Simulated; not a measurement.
Given:

Starting cell, CaTiO3 (cubic perovskite):

```
CELL_PARAMETERS angstrom
      7.76479     0.00000     0.00000
      3.88239     3.88239     0.00000
      0.00000     0.00000     3.88239
ATOMIC_POSITIONS crystal
  Ca 0.00000 0.00000 0.00000
  Ca 0.50000 0.00000 0.00000
  Ti 0.00000 0.50000 0.50000
  Ti 0.50000 0.50000 0.50000
  O  0.75000 0.50000 0.50000
  O  0.25000 0.50000 0.50000
  O  0.00000 0.50000 0.00000
  O  0.50000 0.50000 0.00000
  O  0.25000 0.00000 0.50000
  O  0.75000 0.00000 0.50000
```

A phonon eigenvector at M = (0.5, 0.5, 0.0) is frozen into this cell: atom i moves by Q times the vector below, so Q is the largest atomic displacement, in Å. The cell is held. (q is in reciprocal vectors of the primitive cell; the cell shown is doubled to hold the pattern.)

```json
[
 {"atom": "O5", "x": "0.000", "y": "1.000", "z": "0.000"},
 {"atom": "O6", "x": "0.000", "y": "-1.000", "z": "0.000"},
 {"atom": "O9", "x": "-1.000", "y": "0.000", "z": "0.000"},
 {"atom": "O10", "x": "1.000", "y": "0.000", "z": "0.000"}
]
```

Atoms not listed stay in place.

Computed with PBE (plane waves to 420 eV, PAW, scalar-relativistic). k mesh 9×9×9 (Γ-centred), Fermi-Dirac smearing 0.05 eV. The energy includes the smearing's −TS. CaTiO3 is run without spin polarisation. CaTiO3 was relaxed with its symmetry unable to fall. The PAW data are the program's earlier set. This is a high-temperature form of CaTiO3. ΔE is measured from the undisplaced structure.

The scan covers Q from -0.660 to 0.660 Å in 13 points.

Task: Which space group does the distorted structure have?

Result: P4/mbm (No. 127), lowered from Pm-3m.

Task: Is this a single well or a double well?

Result: A double well: the undisplaced structure is a maximum between two minima.

Task: By a smooth curve through the points, how far does the most displaced atom move to reach the deepest minimum?

Result: 0.42 Å from zero.

Task: What is the energy change at Q = 0.660 Å?

Result: 311 meV/cell.

Task: By a smooth curve, how deep is the well, measured from the undisplaced structure?

Result: 347 meV/cell, cell held fixed.

(For displaced atoms, the force is minus the slope of the energy, and its curvature is a force constant, which sets phonon frequencies.)
